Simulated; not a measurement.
A starting guess for TiBr₂:

```
CELL_PARAMETERS angstrom
      3.62900     0.00000     0.00000
     -1.81450     3.14281     0.00000
      0.00000     0.00000     6.49200
ATOMIC_POSITIONS crystal
  Br 0.33333 0.66667 0.25000
  Br 0.66667 0.33333 0.75000
  Ti 0.00000 0.00000 0.00000
```

Problem. What pressure and largest force component does DFT-r²SCAN+D4 with PAW potentials find here?

Solution. -2.4 GPa and 0.20 eV/Å.

Problem. Cell and atoms are relaxed under the start's symmetry. What changes?

Solution. The volume shrinks by 3.9 % and the energy changes by -13 meV/atom; space group P-3m1. Structure at the end of this first relaxation, on a coarse k-mesh:
```
CELL_PARAMETERS angstrom
      3.51582     0.00000     0.00000
     -1.75791     3.04479     0.00000
      0.00000     0.00000     6.64528
ATOMIC_POSITIONS crystal
  Br 0.33333 0.66667 0.24869
  Br 0.66667 0.33333 0.75131
  Ti 0.00000 0.00000 0.00000
```

The workflow started from an entry of the Crystallography Open Database (COD). Its standing as an ambient phase is unchecked. Symmetry was held in the r²SCAN+D4 relaxation; whether a distortion lowers the energy is not shown. No spin polarisation was allowed.

Potentials: the later of the program's two PAW sets.
